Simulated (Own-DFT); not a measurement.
# One cell, two functionals

Calculated results; nothing here was measured. The program, named Own-DFT, is a retired in-house plane-wave density functional code that no person has reviewed. Each row is one single-point run on a periodic cell that was not relaxed, without spin or spin-orbit coupling.

Known limits, some of them of some rows only: not probed for a lower state with spin; forces on such cells failed a check on a denser k mesh; forces on such cells moved up to 12 meV/angstrom on a denser k mesh; forces on such cells passed a denser k mesh, each cell not checked; stress not checked against mesh or cutoff.

Each cell was run twice at the same cutoff, k mesh and smearing, with PBE and with PBEsol, on PseudoDojo norm-conserving files made for PBE. Atoms were moved at random from their sites; u is the rms move along one axis. Files made for PBEsol would give a somewhat different change.

```
                                                             cell  atoms  volume (Å³/atom)  u (Å)  cutoff (hartree)  P with PBE (GPa)  P with PBEsol (GPa)  change (GPa)
                       C40 NbSi2 with two Nb vacancies (Nb10Si24)     34             15.50  0.083                42              2.52                -0.74         -3.27
                       C40 NbSi2 with two Nb vacancies (Nb10Si24)     34             15.50  0.027                42              0.09                -3.17         -3.26
                       C40 NbSi2 with two Nb vacancies (Nb10Si24)     34             15.50  0.081                42              3.93                 0.65         -3.28
              D0_22 TiAl3 with two Al on a Ti site each (Al32Ti8)     40             15.63  0.030                42              2.94                 1.25         -1.69
              D0_22 TiAl3 with two Al on a Ti site each (Al32Ti8)     40             15.63  0.029                42              2.87                 1.18         -1.69
              D0_22 TiAl3 with two Al on a Ti site each (Al32Ti8)     40             15.63  0.029                42              2.90                    ?             ?
                    diamond-structure SiGe in clusters (Ge32Si32)     64             21.31  0.027                42              2.93                 0.64         -2.29
                    diamond-structure SiGe in clusters (Ge32Si32)     64             21.31  0.060                42              3.58                 1.30         -2.28
                    diamond-structure SiGe in clusters (Ge32Si32)     64             21.31  0.029                42              2.97                 0.68         -2.29
diamond-structure SiGeSn with randomly placed atoms (Ge44Si16Sn4)     64             22.58  0.083                49              5.08                 2.39         -2.69
diamond-structure SiGeSn with randomly placed atoms (Ge44Si16Sn4)     64             23.27  0.052                49              2.15                -0.38         -2.53
diamond-structure SiGeSn with randomly placed atoms (Ge44Si16Sn4)     64             22.58  0.029                49              3.86                 1.19         -2.67
```

## Worked reading

Mean change of pressure by composition, in GPa: Nb5Si12, -3.27; Ge11Si4Sn, -2.63; GeSi, -2.28; Al4Ti, -1.69. At a fixed cell PBEsol gives the lower pressure, because it favours a smaller volume than PBE. Here the change varies more between materials than between cells of one material.

## Withheld value

Question: what PBEsol pressure should the Al32Ti8 cell with the blank give?

Adding the mean change of the cells with its composition, -1.69 GPa, to 2.90 gives 1.2 GPa. The calculation gave 1.21 GPa.
